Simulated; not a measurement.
## All-electron single point on MgB2

The cell: MgB2 in a typed cell, space group P2/m, 3 atoms, 9.62 Å³ an atom.

```
Mg B
1.0
     1.53750   -2.66303    0.00000
     1.53750    2.66303    0.00000
     0.00000    0.00000    3.52500
Mg B
1 2
Direct
  0.00000 0.00000 0.00000
  0.32683 0.66016 0.50000
  0.67317 0.33984 0.50000
```

Method: PBE, scalar-relativistic, point nuclei, basis target 0.25 meV an atom; all-electron full-potential LAPW. Sampling: 8×8×6 Γ-centred k-points, Fermi–Dirac smearing of 0.1 eV. No spin polarisation. A denser mesh would move the values somewhat. Atoms are numbered as listed.

What forces and stress does this run give?


Forces (eV/Å): Mg1 (0.000, 0.000, 0.000); B2 (0.230, -0.048, 0.000); B3 (-0.230, 0.048, 0.000).

Stress tensor (GPa, compression positive), pressure 0.21 GPa:
```
 0.62 -0.74  0.00
-0.74  0.31  0.00
 0.00  0.00 -0.32
```

Cost: the PBE single point behind this (3 atoms in its input) took 18 s on one thread (processor not recorded). Command: `dft run in.yaml --backend cpu --pin off --plain --threads 1 --events-out e.ndjson --runs-dir o`. The host was shared, so the time is rough. The program was a development build.
